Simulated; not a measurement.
Symmetry broken, then relaxed in Al₂Pd

All numbers below come from DFT PBEsol, scalar-relativistic, plane waves, PAW. The runs took a 420 eV cutoff, a Γ-centred 10×10×10 mesh and Gaussian smearing (0.15 eV). No spin polarisation. Energies are free energies at this smearing, counted from the undisturbed cell; pressure is positive in compression.

Reference structure (relaxed at this level; it needn't be the usual structure):

```
CELL_PARAMETERS angstrom
0.00000 2.94369 2.94369
2.94369 0.00000 2.94369
2.94369 2.94369 0.00000
ATOMIC_POSITIONS crystal
Al 0.25000 0.25000 0.25000
Al 0.75000 0.75000 0.75000
Pd 0.00000 0.00000 0.00000
```

The atoms are displaced (Å, in the unstrained cell):

```tsv
atom	ux	uy	uz
Al1	0.216	0.101	-0.166
Al2	-0.342	-0.052	0.047
Pd3	0.126	-0.050	0.118
```

The cell is strained by (-0.0002, -0.0085, -0.0482, -0.0249, -0.0787, -0.0088) (xx, yy, zz, yz, xz, xy; engineering shear). Cell and atoms are then relaxed.

Does the relaxation return to the undisturbed structure?

Yes (up to a choice of domain or origin): same space group and volume, and an energy 0.0 meV/atom from it. The disturbance itself cost 460.7 meV/atom. The final space group reads Fm-3m (tolerance 0.05 Å) and the volume changes by 0.03 %.

Final structure:

```
Al Pd
1.0
    -0.00017    2.94401    2.94363
     2.94396   -0.00019    2.94366
     2.94404    2.94412   -0.00027
Al Pd
2 1
Direct
  0.25001 0.25001 0.25003
  0.74999 0.74999 0.74998
  0.00000 0.00000 0.00000
```

The relaxation, step by step (energy from the first step; small jumps at an unchanged geometry come where the plane waves are selected anew for the new cell):

| step | ΔE (meV/atom) | largest force component (eV/Å) | pressure (GPa) |
| --- | --- | --- | --- |
| 1 | 0.0 | 4.145 | 19.43 |
| 2 | -345.0 | 1.823 | 8.00 |
| 3 | -454.8 | 0.302 | 0.64 |
| 4 | -459.8 | 0.004 | -0.06 |
| 5 | -459.8 | 0.000 | -0.01 |
| 6 | -460.7 | 0.000 | 0.06 |
| 7 | -460.7 | 0.000 | 0.00 |
| 8 | -460.7 | 0.000 | 0.00 |

Cost: 3 runs of about 4.6 core-minutes in all, on Arm Neoverse V2 (shared hosts).